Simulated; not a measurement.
MnF₂ (rutile, P4_2/mnm) at seven volumes, r²SCAN in a plane-wave PAW code, shape and atoms relaxed at each. One row is withheld.

| V (Å³/atom) | P (GPa) | gap on the k-mesh (eV) |
|---|---|---|
| 11.835 | 11.26 | 2.81 |
| 12.225 | 6.87 | 2.88 |
| 12.615 | 3.15 | 2.94 |
| 13.005 | 0.00 | 3.00 |
| 13.395 | -2.65 | 3.00 |
| 13.785 | ? | ? |
| 14.176 | -6.64 | 2.99 |

### Question
Fit the shown pressures and predict the withheld one.

### Answer
P = (3/2)B₀(x^(7/2) − x^(5/2))[1 + (3/4)(B′ − 4)(x − 1)] with x = (V₀/V)^(2/3). Least squares on the six rows gives V₀ = 13.006 Å³/atom, B₀ = 95.1 GPa, B′ = 4.83. At V = 13.785, x = 0.9620 and P = -4.81 GPa. The run itself gave -4.85 GPa.

### Question
Do the same for the gap.

### Answer
A parabola in y = ln(V/V₀) gives E_g = 2.99 + (0.9)y + (-10)y² eV; at y = 0.0582 that is 3.01 eV. The run gave 3.00 eV.

The cell was relaxed with r²SCAN under the symmetry of its start, as lowered by the spin order. Spin order of the final state: antiferromagnetic, chosen from 5 collinear starts compared on coarse meshes (ties went to the first, and starts can fall back to one state), not a proven ground state. Other orbital occupations within this spin state were not tried. No Hubbard U is applied.

Potentials: the later of the program's two PAW sets.
